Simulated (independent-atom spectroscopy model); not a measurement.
# X-ray fluorescence of InP

Material: InP, density 4.81 g/cm³ (nominal value). Simulated primary fluorescence of a thick homogeneous sample (Sherman equation, xraylib cascade cross sections); no secondary enhancement or detector response. Only a fixed set of main lines is modelled (Kα, Kβ; from Sc Lℓ, Lη, Lα, Lβ1-4,6,15, Lγ1-3; from Gd Mα and Mβ, which are rough), and Siegbahn partners within 80 eV are merged at their weighted mean. Lines under 1 keV or 0.3 % are left out.

Conditions: 30 keV photons, incidence 30°, take-off 60° from the surface.

| energy (keV) | assignment | relative intensity | depth (μm) |
| --- | --- | --- | --- |
| 3.286 | In Lα1,2 | 0.92 | 3.0 |
| 3.487 | In Lβ1 | 0.50 | 3.4 |
| 24.002 | In Kα2 | 53.1 | 28 |
| 24.210 | In Kα1 | 100.0 | 28 |
| 27.263 | In Kβ1,3 | 29.1 | 29 |
| 27.863 | In Kβ2 | 5.4 | 29 |

The depth is the 1/e sampling depth of each line in this geometry.

No peak is listed for P: its lines are not excited, lie outside the range or fall under the cut.
